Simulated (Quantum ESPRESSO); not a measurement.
Ba₂CaTeO₆, space group Fm-3m (No. 225):

```yaml
crystal:
  lattice:
    - [0.00000, 4.25432, 4.25432]
    - [4.25432, 0.00000, 4.25432]
    - [4.25432, 4.25432, 0.00000]
  atoms:
    - { symbol: Ba, position: [0.75000, 0.75000, 0.75000] }
    - { symbol: Ba, position: [0.25000, 0.25000, 0.25000] }
    - { symbol: Ca, position: [0.00000, 0.00000, 0.00000] }
    - { symbol: Te, position: [0.50000, 0.50000, 0.50000] }
    - { symbol: O, position: [0.72993, 0.27007, 0.72993] }
    - { symbol: O, position: [0.27007, 0.72993, 0.27007] }
    - { symbol: O, position: [0.72993, 0.27007, 0.27007] }
    - { symbol: O, position: [0.27007, 0.72993, 0.72993] }
    - { symbol: O, position: [0.72993, 0.72993, 0.27007] }
    - { symbol: O, position: [0.27007, 0.27007, 0.72993] }
```
The cell comes from the Materials Project (a computed structure). It is Ba2CaTeO6 in Fm-3m; whether this form has been observed was not checked. Stability against distortions was not tested. Forces on the atoms reach 0.99 eV/Å at this level.

```csv
site,Wyckoff letter,site symmetry
Ba,c,-43m
Ca,a,m-3m
Te,b,m-3m
O,e,4mm
```

Cores are frozen. Against all-electron runs on small test molecules, this scheme's |Vzz| missed by −2 to +6 % on O.

Problem. Where does symmetry force the field gradient to vanish or to be axial, and what does the PAW reconstruction of the field gradient on a scalar-relativistic PBE ground state (a modified build of Quantum ESPRESSO, JTH datasets) give?

Solution. 
| site | by symmetry | Vzz (a.u.) | η_Q |
|---|---|---|---|
| Ba | vanishes (cubic site) | 0 | – |
| Ca | vanishes (cubic site) | 0 | – |
| Te | vanishes (cubic site) | 0 | – |
| O | axial, η = 0 (an axis of order 3 or more) | 1.140 | 0.00 |
